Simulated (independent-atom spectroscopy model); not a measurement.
Simulated for a thin foil from relativistic binary-encounter-Bethe cross sections with tabulated yields, Coster-Kronig feeding and branching; no absorption or detector response. Only a fixed set of main lines is modelled (Kα, Kβ; from Sc Lℓ, Lη, Lα, Lβ1-4,6,15, Lγ1-3; from Gd Mα and Mβ, which are rough), and Siegbahn partners within 80 eV are merged at their weighted mean. Lines under 0.5 % are left out. Conditions: 200 keV beam, spectrum up to 20 keV.

Question: Every element of the compound shows at least one peak. Which elements are present, and in what ratio?

| energy (keV) | relative intensity |
| --- | --- |
| 3.313 | 72.0 |
| 3.335 | 3.8 |
| 3.590 | 8.3 |
| 3.606 | 1.3 |
| 3.768 | 100.0 |
| 4.029 | 45.1 |
| 4.101 | 18.5 |
| 4.173 | 0.79 |
| 4.302 | 13.3 |
| 4.572 | 6.1 |
| 4.829 | 3.9 |

In this model the signal per atom, relative to the largest, is 1.00 for the peak at 3.313, 0.926 for the peak at 3.768.

Answer: K₂Te₃. Assignments: 3.313 K Kα1,2, 3.335 Te Lℓ, 3.590 K Kβ1,3, 3.606 Te Lη, 3.768 Te Lα1,2, 4.029 Te Lβ1, 4.101 Te Lβ3,4, 4.173 Te Lβ6, 4.302 Te Lβ2,15, 4.572 Te Lγ1, 4.829 Te Lγ2,3. Intensity over signal per atom gives K 72.0/1.00 ≈ 72, Te 100.0/0.926 ≈ 110, in the ratio 2 : 3.
